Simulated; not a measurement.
# Calculated with an electronic-structure code: ZrGeS, vacancy hop by nudged elastic band

Launch command:

```bash
dft run input.yaml --threads 4 --pin off --max-ram 8192MiB --backend cpu --events-out ev --progress --plain --runs-dir out
```

Input:

```yaml
crystal:
  lattice:
    - [7.163842, 0.0, 0.0]
    - [0.0, 7.163842, 0.0]
    - [0.0, 0.0, 7.937775]
  atoms:
    - { symbol: Ge, position: [-0.00338268, -0.0001291, 0.00161518] }
    - { symbol: Ge, position: [0.25356636, 0.24882609, -0.00177106] }
    - { symbol: Zr, position: [0.00199787, 0.25250343, 0.27161542] }
    - { symbol: S, position: [-0.00483163, 0.25042027, 0.62068984] }
    - { symbol: S, position: [0.25314934, -0.00270983, 0.37493563] }
    - { symbol: Ge, position: [-0.00089447, 0.49731069, 0.0044117] }
    - { symbol: Ge, position: [0.25075089, 0.74789982, 0.00349942] }
    - { symbol: Zr, position: [-0.00226789, 0.75386997, 0.27719195] }
    - { symbol: Zr, position: [0.2508938, 0.49702978, 0.72143742] }
    - { symbol: S, position: [-0.00105459, 0.75068923, 0.62126871] }
    - { symbol: S, position: [0.24963391, 0.49910577, 0.3802672] }
    - { symbol: Ge, position: [0.49605534, -0.00360082, 0.00031882] }
    - { symbol: Ge, position: [0.7459994, 0.24837323, 0.00156821] }
    - { symbol: Zr, position: [0.49784322, 0.25228195, 0.27387867] }
    - { symbol: Zr, position: [0.75164006, 0.00344405, 0.72598215] }
    - { symbol: S, position: [0.49887195, 0.25022196, 0.62394325] }
    - { symbol: S, position: [0.75006161, -0.00017782, 0.37681026] }
    - { symbol: Ge, position: [0.49660567, 0.5006304, 0.00542178] }
    - { symbol: Ge, position: [0.74430557, 0.75265414, 0.00227301] }
    - { symbol: Zr, position: [0.49821141, 0.75440613, 0.27306374] }
    - { symbol: Zr, position: [0.75039016, 0.4980537, 0.72111213] }
    - { symbol: S, position: [0.50116219, 0.7518389, 0.62240399] }
    - { symbol: S, position: [0.74919219, 0.5027791, 0.38162798] }
kpoints:
  mp_grid: { grid: [2, 2, 2] }
magnetization:
  spin_polarized: false
scf:
  occupations: { method: fermi_dirac, width: 0.05 }
hamiltonian:
  pseudopotentials: { kind: paw }
  xc: pbe
basis:
  ecutwfc: 420
neb:
  images: 3
  relax_end_points: true
  climbing: true
  f_tol: 0.05
  max_iterations: 40
  order_check: false
  final_atoms:
    - { symbol: Ge, position: [-0.00338268, -0.0001291, 0.00161518] }
    - { symbol: Ge, position: [0.25356636, 0.24882609, -0.00177106] }
    - { symbol: Zr, position: [0.00199787, 0.25250343, 0.27161542] }
    - { symbol: S, position: [-0.00483163, 0.25042027, 0.62068984] }
    - { symbol: S, position: [0.25314934, -0.00270983, 0.37493563] }
    - { symbol: Ge, position: [-0.00089447, 0.49731069, 0.0044117] }
    - { symbol: Ge, position: [0.25075089, 0.74789982, 0.00349942] }
    - { symbol: Zr, position: [0.24870866, 0.99851003, 0.72680096] }
    - { symbol: Zr, position: [0.2508938, 0.49702978, 0.72143742] }
    - { symbol: S, position: [-0.00105459, 0.75068923, 0.62126871] }
    - { symbol: S, position: [0.24963391, 0.49910577, 0.3802672] }
    - { symbol: Ge, position: [0.49605534, -0.00360082, 0.00031882] }
    - { symbol: Ge, position: [0.7459994, 0.24837323, 0.00156821] }
    - { symbol: Zr, position: [0.49784322, 0.25228195, 0.27387867] }
    - { symbol: Zr, position: [0.75164006, 0.00344405, 0.72598215] }
    - { symbol: S, position: [0.49887195, 0.25022196, 0.62394325] }
    - { symbol: S, position: [0.75006161, -0.00017782, 0.37681026] }
    - { symbol: Ge, position: [0.49660567, 0.5006304, 0.00542178] }
    - { symbol: Ge, position: [0.74430557, 0.75265414, 0.00227301] }
    - { symbol: Zr, position: [0.49821141, 0.75440613, 0.27306374] }
    - { symbol: Zr, position: [0.75039016, 0.4980537, 0.72111213] }
    - { symbol: S, position: [0.50116219, 0.7518389, 0.62240399] }
    - { symbol: S, position: [0.74919219, 0.5027791, 0.38162798] }
```

Origin of the cell: a database entry, scaled a little.

The cell is 2×2×1 cells of ZrGeS with one Zr taken out; atom 8 (Zr) hops into the empty site, 4.36 Å away before the end points are relaxed. All atoms were shaken by about 0.02 Å first.

Output (shortened):

```
SCF iter   1: F=—  HF=-70886.135115 eV  Δρ=5.57e-3  dr2=4.94e-1  defer=33
SCF iter   2: F=—  HF=-70886.100122 eV  Δρ=3.32e-3  dr2=2.12e-1  defer=91
SCF iter   3: F=—  HF=-70886.076815 eV  Δρ=1.01e-3  dr2=1.45e-2  defer=91
[… 5 lines left out …]
SCF iter   9: F=—  HF=-70886.074099 eV  Δρ=6.36e-6  dr2=2.94e-7  defer=109
SCF iter  10: F=—  HF=-70886.074099 eV  Δρ=2.99e-6  dr2=1.21e-7
SCF iter  11: F=-70886.074099 eV  HF=-70886.074099 eV  Δρ=1.19e-6  dr2=2.02e-8
NEB iter   1: max|band force component| = 2.727e1 eV/Å  barrier→ = 28.9591 eV  barrier← = 28.9591 eV  Δτ_max = 0.2000 Å  (59 SCF iters)
NEB iter   2: max|band force component| = 1.465e1 eV/Å  barrier→ = 15.5008 eV  barrier← = 15.5008 eV  Δτ_max = 0.1949 Å  (29 SCF iters)
NEB iter   3: max|band force component| = 6.825e0 eV/Å  barrier→ = 8.5929 eV  barrier← = 8.5929 eV  Δτ_max = 0.1725 Å  (32 SCF iters)
NEB iter   4: max|band force component| = 2.109e0 eV/Å  barrier→ = 6.2797 eV  barrier← = 6.2797 eV  Δτ_max = 0.0747 Å  (24 SCF iters)
NEB iter   5: max|band force component| = 1.106e0 eV/Å  barrier→ = 5.6921 eV  barrier← = 5.6921 eV  Δτ_max = 0.0812 Å  (23 SCF iters)
NEB iter   6: max|band force component| = 4.396e-1 eV/Å  barrier→ = 5.4271 eV  barrier← = 5.4271 eV  CI = image 2  Δτ_max = 0.0761 Å  (22 SCF iters)
NEB iter   7: max|band force component| = 2.396e-1 eV/Å  barrier→ = 5.3490 eV  barrier← = 5.3490 eV  CI = image 2  Δτ_max = 0.1023 Å  (22 SCF iters)
NEB iter   8: max|band force component| = 1.191e-1 eV/Å  barrier→ = 5.2944 eV  barrier← = 5.2944 eV  CI = image 2  Δτ_max = 0.0542 Å  (25 SCF iters)
NEB iter   9: max|band force component| = 6.617e-2 eV/Å  barrier→ = 5.2823 eV  barrier← = 5.2823 eV  CI = image 2  Δτ_max = 0.0053 Å  (21 SCF iters)
NEB iter  10: max|band force component| = 2.202e-2 eV/Å  barrier→ = 5.2810 eV  barrier← = 5.2809 eV  CI = image 2  Δτ_max = 0.0000 Å  (18 SCF iters)
--- NEB band (5 images, 10 band iterations, 275 SCF iterations, 72 more in tests of the images' electronic states and relaxations of end points) ---
  forward barrier  = 5.280954 eV
  backward barrier = 5.280945 eV
  lagrangian_above_aufbau_ev (what the smearing adds, to first order; not taken off the barriers): saddle image -0.028136 eV, end points -0.032295 and -0.032191 eV
  climbing image's point = of an order that was not read
  energies are F+E_penalty+E_count in eV, relative to image 0
  image     s (Å)  Δ vs image 0  max|band force component| (eV/Å)
      0    0.0000      0.000000                                 —
      1    1.2667      2.629989                          1.695e-2
  *   2    2.5333      5.280954                          2.202e-2
      3    3.8001      2.629054                          1.690e-2
      4    5.0669      0.000009                                 —
```

The converged band:

| image | path over all atoms (Å) | ΔF (eV) | Zr x | y | z (Å) |
| --- | --- | --- | --- | --- | --- |
| 0 | 0.00 | 0.000 | 0.01 | 5.39 | 2.25 |
| 1 | 1.27 | 2.630 | 0.40 | 5.78 | 3.10 |
| 2 | 2.53 | 5.281 | 0.88 | 6.27 | 3.97 |
| 3 | 3.80 | 2.629 | 1.38 | 6.76 | 4.84 |
| 4 | 5.07 | 0.000 | 1.77 | 7.15 | 5.70 |

Highest image (2), forces in eV/Å:

```xyz
23
Lattice="7.164 0.000 0.000 0.000 7.164 0.000 0.000 0.000 7.938" Properties=species:S:1:pos:R:3:forces:R:3 pbc="T T T" image=2
Ge    0.002   -0.007    0.001   -0.005    0.005    0.001
Ge    1.797    1.791   -0.079   -0.002    0.001    0.006
Zr    0.024    1.841    2.235   -0.005    0.004    0.004
S     0.099    1.579    4.953    0.000    0.000    0.000
S     2.078    0.293    2.387    0.003    0.003    0.010
Ge   -0.018    3.584    0.085    0.002   -0.002   -0.005
Ge    1.776    5.382    0.002    0.005   -0.005    0.001
Zr    0.885    6.273    3.972    0.000    0.001   -0.001
Zr    1.754    3.534    5.708    0.004   -0.004   -0.005
S    -0.300    5.080    5.557   -0.001   -0.002   -0.010
S     1.678    3.796    2.990    0.000    0.000   -0.001
Ge    3.575    0.013   -0.079    0.001   -0.002    0.006
Ge    5.378    1.781    0.003    0.002   -0.002    0.000
Zr    3.790    2.007    2.304   -0.022   -0.022   -0.002
Zr    5.317   -0.030    5.709   -0.004    0.005   -0.004
S     3.449    1.666    4.914    0.002    0.002    0.002
S     5.579   -0.106    2.991    0.000    0.001   -0.001
Ge    3.564    3.595    0.003   -0.002    0.002    0.000
Ge    5.368    5.362    0.087   -0.002    0.002   -0.005
Zr    3.624    5.404    2.236    0.003   -0.005    0.005
Zr    5.151    3.367    5.639    0.021    0.021    0.002
S     3.363    5.479    4.953    0.000    0.000    0.001
S     5.492    3.708    3.029   -0.002   -0.002   -0.003
```

Barrier of this path: 5.28 eV forwards, 5.28 eV backwards, after 10 band iterations.

Caveats: no moments, though an odd count or open d shells may carry them; the k mesh is coarse if the cell is a metal; a small cell with a neutral vacancy and no spin, whose shape can make like sites unlike; the cell is held at a rescaled volume, and strain moves barriers; the hop was drawn among near neighbours and need not be the easiest path; few images and a loose tolerance, and neither the top nor the ends were tested for their order.

It ran for 6.6 min on 4 threads of Arm Neoverse V2 (shared host), peak memory 2.5 GiB, from the program's own first density.
